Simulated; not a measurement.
An input:

Input:
```yaml
crystal:
  lattice:
    - [0.0, 2.0740079915, 2.0740079915]
    - [2.0740079915, 0.0, 2.0740079915]
    - [2.0740079915, 2.0740079915, 0.0]
  atoms:
    - { symbol: Ag, position: [0.0, 0.0, 0.0] }
kpoints:
  mp_grid: { grid: [17, 17, 17] }
  band_path:
    path:
      - [[0.0, 0.0, 0.0], [0.5, 0.0, 0.5], [0.625, 0.25, 0.625]]  # Γ-X-U
      - [[0.375, 0.375, 0.75], [0.0, 0.0, 0.0], [0.5, 0.5, 0.5], [0.5, 0.25, 0.75], [0.5, 0.0, 0.5]]  # K-Γ-L-W-X
    npoints: 18
basis: { xc_grid: 2 }
hamiltonian:
  xc: pbe
  pseudopotentials: { kind: paw }
scf:
  n_extra_bands: 8
  convergence: { dr2_threshold: 0.0000000001 }
  occupations: { method: gaussian, width: 0.1 }
checkpoint: { write: metal.run }
output:
  forces: true
  stress: true
  eigenvalues: true
  cutoff_correction: 700 eV
  dos:
    e_range: [-15.0, 12.0]
    de: 0.05
    nscf_kmesh: { grid: [26, 26, 26] }
    projected: { site_lists: { cell: [Ag] } }
```

**Question.** How many symmetry operations and irreducible k-points will the run report?

**Answer.** 48 operations, 165 of 4913 k-points.

**Question.** With a cutoff of 420 eV, how many plane waves at Γ?

**Answer.** 339.

It took roughly 19 core-seconds on shared server cores.

Space group Fm-3m (fcc (Cu type)). Symmetry was held in the PBE relaxation. No spin polarisation was allowed.

Potentials: the later of the program's two PAW sets.

The program is a plane-wave DFT code.
